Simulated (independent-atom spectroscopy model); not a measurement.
## Angle-resolved photoemission from 1.7 nm GaAs on Al₂O₃

Model calculation of the angle-resolved photoelectron peak ratio of a uniform film on a substrate, with effective attenuation lengths from TPP-2M inelastic mean free paths (nominal band gaps) corrected for elastic scattering by the single-scattering albedo, Dirac-Hartree-Slater cross sections, magic-angle geometry in the dipole approximation. Angles are from the surface normal. Film GaAs (5.1 g/cm³) on Al₂O₃ (3.95 g/cm³), photon energy 1253.6 eV, peaks As 3p3/2 (film) and O 1s (substrate).

Attenuation lengths: 2.02 nm for the film peak in the film, 1.41 nm for the substrate peak in the film and 1.62 nm in the substrate.

The ratio is R = R∞·[1 − exp(−d/(L_f cos θ))]/exp(−d/(L_s cos θ)), with L_f and L_s the first two lengths and R∞ = 0.3211 the ratio of the bulk signals, which holds the third.

| emission angle (°) | film/substrate ratio |
| --- | --- |
| 0 | 0.612 |
| 10 | 0.630 |
| 20 | 0.688 |
| 30 | 0.807 |
| 40 | 1.04 |
| 45 | 1.24 |
| 50 | 1.54 |
| 55 | 2.04 |
